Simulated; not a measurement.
Relaxed SiO2 (space group C222_1):

```xyz
12
Lattice="2.4500 -4.4019 0.0000 2.4500 4.4019 0.0000 0.0000 0.0000 8.1374" Properties=species:S:1:pos:R:3 pbc="T T T"
Si     2.9230     1.4421     0.5110
Si     1.9771    -1.4421     4.5797
Si     2.9230    -1.4421     7.6264
Si     1.9771     1.4421     3.5577
O      1.7058     1.9324     7.7165
O      3.1942    -1.9324     3.6478
O      1.7058    -1.9324     0.4208
O      3.1942     1.9324     4.4895
O      2.4500    -1.3567     6.1030
O      2.4500     1.3567     2.0343
O      1.4840     0.0000     4.0687
O      3.4160     0.0000     0.0000
```

A phonon eigenvector at Γ is frozen into this cell: atom i moves by Q times the vector below, so Q is the largest atomic displacement, in Å. The cell is held.

```json
[
 {"atom": "Si1", "x": "-0.311", "y": "-0.260", "z": "-0.173"},
 {"atom": "Si2", "x": "0.311", "y": "0.260", "z": "-0.173"},
 {"atom": "Si3", "x": "-0.311", "y": "0.260", "z": "0.173"},
 {"atom": "Si4", "x": "0.311", "y": "-0.260", "z": "0.173"},
 {"atom": "O5", "x": "-0.025", "y": "0.482", "z": "0.077"},
 {"atom": "O6", "x": "0.025", "y": "-0.482", "z": "0.077"},
 {"atom": "O7", "x": "-0.025", "y": "-0.482", "z": "-0.077"},
 {"atom": "O8", "x": "0.025", "y": "0.482", "z": "-0.077"},
 {"atom": "O9", "x": "0.000", "y": "-0.453", "z": "0.000"},
 {"atom": "O10", "x": "0.000", "y": "0.453", "z": "0.000"},
 {"atom": "O11", "x": "-1.000", "y": "0.000", "z": "0.000"},
 {"atom": "O12", "x": "1.000", "y": "0.000", "z": "0.000"}
]
```

Calculation: LDA (plane waves to 420 eV, PAW, scalar-relativistic). k mesh 6×6×4 (Γ-centred), Fermi-Dirac smearing 0.05 eV. The energy includes the smearing's −TS. SiO2 was relaxed with its symmetry unable to fall. This is one of several known forms of SiO2; the measured ambient cells at hand have space group No. 92 or 136 or 152 or 180. The zero of ΔE is the undisplaced structure.

```csv
Q (Å),ΔE (meV/cell)
-0.1000,271.4
-0.0833,188.7
-0.0667,120.9
-0.0500,68.1
-0.0333,withheld
-0.0167,7.6
0.0000,0.0
0.0167,7.6
0.0333,30.6
0.0500,69.1
0.0667,123.3
0.0833,193.3
0.1000,279.3
```

Task: Fit a polynomial form (powers 2, 3, 4) to the given rows and predict ΔE at Q = -0.0333.

Result: Least squares on the 12 given rows: ΔE = (27420)·Q² + (3963)·Q³ + (12170)·Q⁴, in meV/cell with Q in Å; root-mean-square residual 0.09 meV/cell. At -0.0333 the fit gives 30.3 meV/cell; the calculation gives 30.3 meV/cell, the same to the digits shown. The quadratic term alone would give 30.4 meV/cell.

(A displaced cell: forces are minus the slopes of the energy, force constants its curvatures, and phonons follow from these.)
